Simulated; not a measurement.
Question: Each is relaxed and computed with an electronic-structure code at the PBE level (PAW). Which is the only metal?
A. SrCdSiS4, Ama2 (Pearson symbol oS28)
B. Mg2Si, Pn-3m (Mg on 4c, Si on 2a)
C. SiO2, R3m (Si on 3a, O on 3a, O on 3a)
D. SiRu3, Fm-3m (Si on 4a, Ru on 4b, Ru on 8c)

Answer: D, SiRu3, Fm-3m (Si on 4a, Ru on 4b, Ru on 8c). SiRu3: metal; Mg2Si: gap 0.31 eV (direct); SiO2: gap 3.19 eV (indirect); SrCdSiS4: gap 2.70 eV (indirect). Constructed cells (a structure type filled with these elements, in neither database checked): SiRu3, Fm-3m (Si on 4a, Ru on 4b, Ru on 8c); Mg2Si, Pn-3m (Mg on 4c, Si on 2a); SiO2, R3m (Si on 3a, O on 3a, O on 3a). Not the usual ambient phase: Mg2Si, Pn-3m (Mg on 4c, Si on 2a); SiO2, R3m (Si on 3a, O on 3a, O on 3a). Standing as an ambient phase not checked: SrCdSiS4, Ama2 (Pearson symbol oS28). Weakly bound layers, chains or molecules computed without a dispersion correction, so cells and soft constants are ill determined: SiO2, R3m (Si on 3a, O on 3a, O on 3a). All cells were relaxed under the symmetry of their starts (and spin orders); stability against distortions was not tested throughout. Rows with no word on spin ran without spin polarisation. Scalar-relativistic: spin–orbit coupling is off unless named, which matters more the heavier the elements.

Potentials: the later of the program's two PAW sets.
